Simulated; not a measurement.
A generator proposed this cell of Zr3ZnN.

```cif
data_structure
_symmetry_space_group_name_H-M 'P1'
_symmetry_Int_Tables_number 1
_cell_length_a 4.6429
_cell_length_b 4.6639
_cell_length_c 4.6844
_cell_angle_alpha 85.063
_cell_angle_beta 87.216
_cell_angle_gamma 88.380
_cell_volume 100.91
loop_
_atom_site_label
_atom_site_type_symbol
_atom_site_symmetry_multiplicity
_atom_site_Wyckoff_symbol
_atom_site_fract_x
_atom_site_fract_y
_atom_site_fract_z
_atom_site_occupancy
Zr1 Zr 1 a 0.99283 0.47854 0.44951 1
Zr2 Zr 1 a 0.46196 0.45370 0.95143 1
Zr3 Zr 1 a 0.47773 0.97679 0.44133 1
Zn1 Zn 1 a 0.07959 0.10528 0.11759 1
N1 N 1 a 0.48789 0.49569 0.48014 1
```

Theory: DFT PBE, scalar-relativistic, plane waves, PAW. Settings: cutoff 420 eV, Γ-centred mesh 4×4×4 on the computed 5-atom cell, Gaussian smearing of 0.10 eV; no spin polarisation.

Formation energies are uncorrected and refer to the elements' standard structures at the same level (N₂ as a molecule).

**Question.** Estimate its pressure, forces and energy as it stands.

**Answer.** The pressure is -2.2 GPa (the mean over three directions, positive in compression), the largest force is 5.08 eV/Å, and the energy is −0.30 eV/atom against the elements. The shortest distance is 2.20 Å.

**Question.** Is it a good guess?

**Answer.** A rough one: relaxing gains about 0.53 eV/atom (the start's value is from the coarse mesh, so the gain is rough) in 11 ionic steps and ends at −0.83 eV/atom on the finer mesh. The symmetry goes from P1 (No. 1) to Pm-3m (No. 221). The end has the antiperovskite type. The volume per atom shrinks by 12.9 %, from 20.2 to 17.6 Å³. The shortest distance goes from 2.20 Å (Zr–N) to 2.22 Å (Zr–N). Conventional cell: a = 4.446 Å. Around Zr lie 2 N at 2.22 Å, 4 Zn at 3.14 Å and 8 Zr at 3.14 Å; around Zn lie 12 Zr at 3.14 Å; N has 6 Zr at 2.22 Å.

The last run used an 8×8×8 mesh for its 5-atom cell and Gaussian smearing of 0.10 eV. The relaxation can't lower the symmetry of the start, and the grade says only how near the guess is to its own end. A structure relaxed within its symmetry needn't be a true minimum.

Wall-clock times with 5 atoms in the input, where recorded: PBE single point (2 runs), 11 to 15 s each; PBE cell relaxation (2 runs), 45 s to 2.1 min each. They ran on one thread of Intel Xeon at 2.7 GHz. Launch command: `dft run input.yaml --threads 1 --pin off --max-ram 2560MiB --backend cpu --events-out ev --progress --plain --runs-dir out`. The times give a sense of scale, and aren't a controlled comparison. The hosts were shared, so the times are rough. The program was a development build.
